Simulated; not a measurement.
Mo₂CH₂O₂:
```
CELL_PARAMETERS angstrom
      2.92854     0.00000     0.00000
     -1.46427     2.53619     0.00000
      0.00000     0.00000    41.00000
ATOMIC_POSITIONS crystal
  H  0.33333 0.66667 0.40967
  O  0.33333 0.66667 0.43331
  Mo 0.66667 0.33333 0.46850
  C  0.00000 0.00000 0.50000
  Mo 0.33333 0.66667 0.53150
  O  0.66667 0.33333 0.56669
  H  0.66667 0.33333 0.59033
```
Free-standing layer in the xy plane with vacuum along z and no interaction between images.

In-plane strain on the r²SCAN+D4-relaxed layer, atoms relaxed; DFT-r²SCAN+D4 with PAW potentials. Equal strain along x and y keeps the space group P-3m1, while strain along x alone lowers it to C2/m and lets the atoms shift in the plane. The cells are not enlarged, so buckling with a longer period is not allowed; words on stability below refer to the unstrained layer.

```
strain x / y (%)  ΔE (meV/atom)  tension xx (N/m)  tension yy (N/m)  thickness (Å)  work function (eV)
----------------  -------------  ----------------  ----------------  -------------  ------------------
-2 / -2                     7.0             -5.47             -5.47           7.51                2.03
-1 / 0                     -0.7              0.04             -2.58           7.43                1.98
0 / 0                       0.0              0.00              0.00           7.41                1.98
1 / 0                      -0.2              0.56              1.79           7.38                1.97
2 / 2                       4.3              2.71              2.71           7.29                1.85
```

Space group P-3m1 (M2XT2 MXene (fcc sites)-type). The layer was typed in or built on a layer type; whether it exists free-standing was not checked. The r²SCAN+D4 relaxation kept the symmetry of its start, and the symmetric layer is not the lowest state: both cells strained along x alone end below it in energy, as their atoms shift in the plane once the symmetry is lowered. Their energies and tensions include this distortion, so they don't give the elastic constants of the symmetric layer. The run is not spin-polarised. No Hubbard U is applied.

Potentials: the later of the program's two PAW sets.
